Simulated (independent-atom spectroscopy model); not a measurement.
**Mn₃GaC: photoelectron survey**

Material: Mn₃GaC, density 6.923 g/cm³ (from a cell in the Crystallography Open Database). Simulated survey. Each area is atoms × Dirac-Hartree-Slater cross section × dipole angular factor (unpolarised light) × TPP-2M mean free path, with flat transmission and tabulated elemental binding energies, so there are no chemical shifts. The TPP-2M gap parameter is set to 0, which shortens the paths if the solid is an insulator. At this photon energy non-dipole terms are ignored and TPP-2M is extrapolated. Listed are full shells bound by more than 14 eV, with kinetic energy above 150 eV and area above 1 % of the strongest (a doublet is listed only if both partners pass the cuts on binding and kinetic energy, and then whole if its stronger partner passes 1 %); Auger lines and the 2s levels of N, O and F are left out, and shallow levels are bands in real solids.

Conditions: photon energy 9251.7 eV, 45° between source and analyser.

Peaks as binding energy (eV) (assignment, relative intensity): 47.2 (Mn 3p, 1.7), 82.3 (Mn 3s, 2.8), 100.0 (Ga 3p3/2, 1.2), 103.5 (Ga 3p1/2, 0.64), 159.5 (Ga 3s, 1.9), 638.7 (Mn 2p3/2, 8.1), 649.9 (Mn 2p1/2, 4.3), 769.1 (Mn 2s, 18.4), 1116.4 (Ga 2p3/2, 7.9), 1143.2 (Ga 2p1/2, 4.3), 1299.0 (Ga 2s, 11.7), 6539.0 (Mn 1s, 100.0).

Q: How do the shares of the listed intensity compare with the atomic fractions?

A: Mn: 83.0 % of the intensity, 60.0 % of the atoms; Ga: 17.0 % of the intensity, 20.0 % of the atoms. Subshell cross sections and mean free paths differ from peak to peak. No peak is listed for C (not excited, outside the range or under the cut).
